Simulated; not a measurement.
## Two-dimensional Mo2CTe2, first-principles data

Mo$_{2}$CTe$_{2}$:
```yaml
crystal:
  lattice:
    - [3.25963, 0.00000, 0.00000]
    - [-1.62981, 2.82292, 0.00000]
    - [0.00000, 0.00000, 39.00000]
  atoms:
    - { symbol: Te, position: [0.00000, 0.00000, 0.41888] }
    - { symbol: Mo, position: [0.66667, 0.33333, 0.47028] }
    - { symbol: C, position: [0.00000, 0.00000, 0.50000] }
    - { symbol: Mo, position: [0.33333, 0.66667, 0.52972] }
    - { symbol: Te, position: [0.00000, 0.00000, 0.58112] }
```
The layer is periodic in x and y and isolated along z.

Method: r²SCAN+D4 (plane waves, PAW). Lattice and atoms are relaxed at this level; other levels are named.

Structure:

| Item | Result |
|---|---|
| In-plane lattice | a = 3.260 Å |
| Distance between the outermost nuclei | 6.33 Å |

Electronic structure:

| Quantity | Value |
|---|---|
| Electronic character | metallic |
| Work function | 3.91 eV |
| Gap with spin–orbit coupling | none |

Charges:

| Item | Result |
|---|---|
| Bader charges | Te -0.28, Mo +1.01, C -1.46 e |

Space group P-3m1 (M2XT2 MXene (hcp sites)-type). The layer was typed in or built on a layer type; whether it exists free-standing was not checked. The cell was relaxed with r²SCAN+D4 under the symmetry of its start; whether a distortion lowers the energy is not shown. The run is not spin-polarised. Scalar-relativistic: spin–orbit coupling is off unless named, which matters more the heavier the elements.

Potentials: the later of the program's two PAW sets.
